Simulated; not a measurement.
### Question
ScRu (CsCl type, space group No. 221) is relaxed with the unnamed program at the PBE level (PAW). What lattice parameters of the conventional cell result?

### Answer
a = 3.211 Å.

Space group Pm-3m (CsCl type). The workflow started from a Materials Project entry (that database holds measured and hypothetical structures alike); the Crystallography Open Database files this formula in space group No. 221, but the cells were not matched. Its standing as an ambient phase is unchecked. Symmetry was held in the PBE relaxation; whether a distortion lowers the energy is not shown. No spin polarisation was allowed.

Potentials: the later of the program's two PAW sets.
